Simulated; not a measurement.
The guess for Y3In was made by a generator: ordered superstructure of sc (Im-3m, No. 229) (sublattice all; occupants of the shared sites, in ratio, In: 1, Y: 3). Its size is a rough estimate.

```
CELL_PARAMETERS angstrom
-3.24828 3.24828 3.24828
3.24828 -3.24828 3.24828
3.24828 3.24828 -3.24828
ATOMIC_POSITIONS crystal
Y 0.50000 0.50000 0.00000
Y 0.50000 0.00000 0.50000
Y 0.00000 0.50000 0.50000
In 0.00000 0.00000 0.00000
```

Method: DFT PBE, scalar-relativistic, plane waves, PAW. Cutoff 420 eV, Gaussian smearing, Γ-centred meshes. Cell and atoms relax on a converged mesh. In metals the finer mesh still leaves noise of several meV/atom or more. The steps can't lower the symmetry of their start. No spin polarisation.

A guess keeps its type if space group and coordination stay and the shape of the cell changes little (axis ratios within about 15 %, angles within 6°); the volume may change.

**Question.** Will the relaxed cell still be of the starting type?

**Answer.** It keeps its type: symmetry leaves only the cell edge free. The symmetry stays Im-3m (No. 229). The volume per atom shrinks by 6.7 %, from 34.3 to 32.0 Å³. The shortest distance goes from 3.25 Å (Y–In and Y–Y) to 3.17 Å (Y–In and Y–Y). Counting neighbours within 15 % of an atom's shortest distance, the start has In 6, Y 6 and the end In 6, Y 6.

Formation energies are uncorrected and refer to the elements' standard structures at the same level.

**Question.** At what energy does it end?

**Answer.** +0.38 eV/atom. It can't be a ground state, since the elements alone are lower.

The last run used a 10×10×10 mesh for its 4-atom cell and Gaussian smearing of 0.10 eV. The cell is a metal run without spin; a magnetic state may lie lower. A structure relaxed within its symmetry needn't be a true minimum.

Wall time of the runs with 4 atoms in the input, where recorded: PBE single point, 1.6 s; PBE cell relaxation (2 runs), 16 to 29 s each. They ran on one thread of Arm Neoverse V2. Launch command: `dft run input.yaml --threads 1 --pin off --max-ram 2048MiB --backend cpu --events-out ev --progress --plain --runs-dir out`. The times give a sense of scale, and aren't a controlled comparison. The hosts were shared with other jobs. The program was a development build.
